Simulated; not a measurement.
SiO₂:
```yaml
crystal:
  lattice:
    - [5.03592, 0.00000, 0.00000]
    - [-2.51796, 4.36123, 0.00000]
    - [0.00000, 0.00000, 8.56506]
  atoms:
    - { symbol: Si, position: [0.66667, 0.33333, 0.93705] }
    - { symbol: Si, position: [0.33333, 0.66667, 0.43705] }
    - { symbol: Si, position: [0.66667, 0.33333, 0.56295] }
    - { symbol: Si, position: [0.33333, 0.66667, 0.06295] }
    - { symbol: O, position: [0.00000, 0.41327, 0.00000] }
    - { symbol: O, position: [0.58673, 0.00000, 0.50000] }
    - { symbol: O, position: [0.58673, 0.58673, 0.00000] }
    - { symbol: O, position: [0.00000, 0.58673, 0.50000] }
    - { symbol: O, position: [0.41327, 0.00000, 0.00000] }
    - { symbol: O, position: [0.41327, 0.41327, 0.50000] }
    - { symbol: O, position: [0.66667, 0.33333, 0.75000] }
    - { symbol: O, position: [0.33333, 0.66667, 0.25000] }
```

This is the r²SCAN-relaxed structure.

All from the unnamed program at the r²SCAN level (PAW), unless another level is named. Give the Bader charges.

Si +3.37, O -1.69 e.

Space group P6_322. The first step of the workflow began from a Materials Project structure, measured or hypothetical; the Crystallography Open Database copy checked does not list it. It is not the phase usual at ambient conditions (space group No. 92, 152, 154). Symmetry was held in the r²SCAN relaxation; its stability against distortions is not shown here.

Potentials: the later of the program's two PAW sets.
